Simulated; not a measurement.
A: Al2Cu (Al2Cu type, space group I4/mcm), a = 6.006 Å, b = 6.006 Å, c = 4.790 Å, α = 90.00°, β = 90.00°, γ = 90.00°
B: NbAs (NbAs type, space group I4_1md), a = b = 3.458 Å, c = 11.764 Å, α = β = γ = 90.00°
C: MgH₂ (rutile), a = b = 4.4844 Å, c = 2.9967 Å, α = β = γ = 90.00°
D: Mg (hcp, Mg type), a = b = 3.1731 Å, c = 5.1825 Å, α = β = 90.00°, γ = 120.00°
E: La (dhcp type, space group P6_3/mmc), a = 3.786 Å, b = 3.786 Å, c = 12.033 Å, α = 90.00°, β = 90.00°, γ = 120.00°

Scan: energy against volume (even scaling of the relaxed cell, symmetry kept). All come from one method, each on a k mesh of its own. Al2Cu is run without spin polarisation. All were relaxed with their symmetry unable to fall. At this level the bands of NbAs touch or barely overlap. La is run without spin polarisation. NbAs is run without spin polarisation. Relaxed NbAs has the space group of a phase filed in the COD or a table of measured cells, and wasn't matched to it further.

Problem. Put the candidates in order of bulk modulus at fixed cell shape (fitted), lowest first, for r2SCAN (plane waves to 500 eV, PAW, scalar-relativistic).

Solution. E (23.3 GPa), D (39.6 GPa), C (54.0 GPa), A (114 GPa), B (172 GPa)

(A scan under strain: stresses follow from slopes of the energy per volume, elastic moduli from its curvatures.)
